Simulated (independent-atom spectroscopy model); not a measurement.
## Ion backscattering of Tb₂Fe₁₇

Material: Tb₂Fe₁₇, density 8.079 g/cm³ (from a DFT-relaxed cell). Simulated ion backscattering from a thin film (Rutherford cross sections with L'Ecuyer screening, mean atomic weights, no energy loss or resonances); ideal resolution, and atoms about as light as the ion give no peak.

Input settings:

```yaml
task: "rbs"
elements: ["Tb", "Fe"]
counts: [2, 17]
density: 8.079   # g/cm^3
ion: "He"
ion_energy: 2.0   # MeV
scattering_angle: 150   # deg
```

Conditions: 2 MeV ⁴He ions, scattering angle 150°.

| energy (keV) | assignment | relative intensity | kinematic factor | cross section (b/sr) |
| --- | --- | --- | --- | --- |
| 1530 | Fe | 100.0 | 0.7649 | 0.993 |
| 1821 | Tb | 73.4 | 0.9103 | 6.20 |

Question: How do the shares of the listed intensity compare with the atomic fractions?

Answer: Fe: 57.7 % of the intensity, 89.5 % of the atoms; Tb: 42.3 % of the intensity, 10.5 % of the atoms. The Rutherford cross section grows roughly as Z².
